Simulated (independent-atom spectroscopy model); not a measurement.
**Angle-resolved photoemission from 7.7 nm Si on Al₂O₃**

Calculated: angle-resolved photoelectron peak ratio of a uniform film on a substrate, with effective attenuation lengths from TPP-2M inelastic mean free paths (nominal band gaps) corrected for elastic scattering by the single-scattering albedo, Dirac-Hartree-Slater cross sections, magic-angle geometry in the dipole approximation. Angles are from the surface normal. Film Si (2.24 g/cm³) on Al₂O₃ (3.95 g/cm³), photon energy 1486.7 eV, peaks Si 2s (film) and O 1s (substrate).

Attenuation lengths: 2.78 nm for the film peak in the film, 2.09 nm for the substrate peak in the film and 2.06 nm in the substrate.

The ratio is R = R∞·[1 − exp(−d/(L_f cos θ))]/exp(−d/(L_s cos θ)), with L_f and L_s the first two lengths and R∞ = 0.3046 the ratio of the bulk signals, which holds the third.

```tsv
emission angle (°)	film/substrate ratio
0	11.4
10	12.1
20	14.6
30	20.7
40	36.6
45	55.1
50	93.5
55	188
```
